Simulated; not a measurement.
LaSi₂ (I4_1/amd), relaxed and computed with several functionals (plane waves, PAW).

```csv
functional,a (Å),c (Å),V (Å³/atom),ΔH_f (eV/atom)
r²SCAN,4.373,13.714,21.85,-0.71
PBEsol,4.257,13.899,20.99,-0.73
LDA,4.230,13.802,20.58,-0.72
```

Standing as an ambient phase not checked: LaSi2, I4_1/amd (La on 4b, Si on 8e). All cells were relaxed under the symmetry of their starts (and spin orders); stability against distortions was not tested throughout. Spin–orbit coupling is left out wherever it is not named.

Potentials: the later of the program's two PAW sets.

The program is a plane-wave DFT code.

Formation energies count from the lowest solids of the elements computed at the same level, not from gases.
